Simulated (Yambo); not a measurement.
Rb2O (space group R-3m, No. 166) under isotropic strain of -1.5 % on all lattice vectors; a = b = c = 4.676 Å, α = β = γ = 59.41°. With the G0W0 scissor the direct gap on the mesh is 3.71 eV. Axes are Cartesian, with cell vectors (Å) (2.32, 1.34, 3.83), (-2.32, 1.34, 3.83), (0.00, -2.68, 3.83).

### Question
Can the lowest exciton of this BSE run be trusted, and with what binding energy? (Yambo, PBEsol bands; 6×6×6 mesh, 3 valence and 9 conduction bands, static screening with 47 bands and a 4 Ry block, scissor 1.27 eV, Tamm-Dancoff.)

### Answer
No. The lowest state covers only about 2 of the 216 k points, so the mesh doesn't resolve it: its energy and its distance from the direct gap are mesh artefacts. An extended exciton needs a far denser mesh. The scissor comes from a G0W0 run whose convergence isn't established. 

Geometry strained from the cell relaxed with PBEsol, atoms relaxed again.

The structure is a Materials Project entry; no match was found in the copy of COD used, and its stability was not checked.
